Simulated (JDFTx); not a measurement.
System: SnAs(100) (Fm-3m bulk; lattice of mp-2182, not re-optimised at this level), 1x1 cell of 8 atoms in 4 planes (As/Sn outermost, slab composition Sn4As4), area 16.55 Å² a face, 8.6 Å between the outermost planes in a cell 24.6 Å high; k mesh 6×6×1, Fermi width 0.01 Ha, no spin polarisation. Whether this polymorph is the ambient one wasn't checked.

All numbers are PBE, GBRV ultrasoft potentials, plane waves to 20/100 Ha results from JDFTx (a modified build), not measurements. Vacuum. The outer atoms relax from bulk positions, keeping the cell's symmetry; the lattice is not PBE's own optimum in this code, and that strain can shift the moves by a few hundredths of an ångström. Input:

```
lattice \
  7.6883669330 0.0000000000 0.0000000000 \
  0.0000000000 7.6883669330 0.0000000000 \
  0.0000000000 0.0000000000 46.4872626658
coords-type Lattice
ion As 0.5000000000 0.5000000000 -0.1754189020 1
ion As 0.0000000000 0.0000000000 -0.0584729670 0
ion As 0.5000000000 0.5000000000 0.0584729670 0
ion As 0.0000000000 0.0000000000 0.1754189020 1
ion Sn 0.0000000000 0.0000000000 -0.1754189020 1
ion Sn 0.5000000000 0.5000000000 -0.0584729670 0
ion Sn 0.0000000000 0.0000000000 0.0584729670 0
ion Sn 0.5000000000 0.5000000000 0.1754189020 1
ion-species pseudo/as_pbe_v1.upf
ion-species pseudo/sn_pbe_v1.4.upf
elec-cutoff 20 100
elec-ex-corr gga-PBE
coulomb-interaction Slab 001
coulomb-truncation-embed 0 0 0
kpoint-folding 6 6 1
elec-smearing Fermi 0.01
lcao-params 10
elec-n-bands 53
electronic-scf nIterations 100 energyDiffThreshold 1e-07
ionic-minimize nIterations 10 energyDiffThreshold 1e-5 knormThreshold 4e-4
dump-name vac.$VAR
dump End State Ecomponents EigStats BandEigs Forces ElecDensity IonicPositions Fillings Kpoints Dtot
```

How far do the free atoms of the upper face move along the normal, and how much energy is released?

As (atom 4) 0.01 Å, Sn (atom 8) -0.09 Å (positive: outward). The free energy falls by 0.026 eV per cell, 13 mJ/m².
